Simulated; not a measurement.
# SnSe: a ladder of calculations

Cell of run 1: a computed structure from the Materials Project (it need not be an observed phase), atoms as given.

Space group Pnma (No. 62); a = 11.6645, b = 4.1263, c = 4.7009 Å.

| site | Wyckoff | site symmetry | x | y | z |
| --- | --- | --- | --- | --- | --- |
| Sn | 4c | .m. | 0.6188 | 0.7500 | 0.3766 |
| Se | 4c | .m. | 0.1486 | 0.2500 | 0.5092 |

One atom of each set is listed.

Relaxed positions (PBE, cell held):

Sn (0.6181, 0.7500, 0.3730)
Se (0.1457, 0.2500, 0.5227)

All runs are DFT with the program (plane waves and PAW, scalar-relativistic unless spin–orbit coupling is named, Γ-centred meshes, Fermi–Dirac smearing where given) in this cell.

Run 1: PBE, atoms as given; 420 eV, 3×8×7 k-points, smearing 0.01 eV.
Run 2: r2SCAN, atoms as given; 500 eV, 3×8×7 k-points, smearing 0.01 eV.
Run 3: PBE, atoms relaxed; 420 eV, 3×8×7 k-points, smearing 0.01 eV.
Run 4: r2SCAN, at the relaxed atoms; 500 eV, 3×8×7 k-points, smearing 0.01 eV.
Run 5: r2SCAN, atoms relaxed; 500 eV, 3×8×7 k-points, smearing 0.01 eV.

```
run    Sn V_zz (η)   Se V_zz (η)
  1  -10.70 (0.36)  -7.92 (0.06)
  2  -11.90 (0.34)  -8.61 (0.05)
  3   -9.84 (0.35)  -6.74 (0.17)
  4  -11.04 (0.33)  -7.36 (0.14)
  5              ?             ?
```

V_zz in 10²¹ V/m².

(1) Estimate the row of run 5.

Answers

(1) Sn: -11.82 (0.32); Se: -8.52 (0.03). It lies nearest to run 2, from whose tensors on these sites it differs by 0.18 at most (largest principal value of the difference, on Se). Taken one at a time, the positions of the atoms (as given or relaxed) move the tensors on these sites by up to 1.55 (largest principal value of the change, on Se), the functional (r2SCAN with its higher cutoff) by 1.24 (Sn).

Without spin–orbit coupling (the program notes it for Sn) the gradients can shift by some per cent, and by up to a factor of two, as the program warns. With these PAW files V_zz is typically within 2 to 3 % of all-electron values, but misses above 10 % occur on Sn.

Time and hardware: 5 timed runs behind this (inputs of 8 atoms) took 1.7 to 12 min of wall time each (median 3.7 min), on one thread of Arm Neoverse N1. Launch command: `dft run input.yaml --threads 1 --pin off --max-ram 3072MiB --backend cpu --events-out ev --progress --plain --runs-dir out`. The hosts were shared with other jobs. The program was a development build.
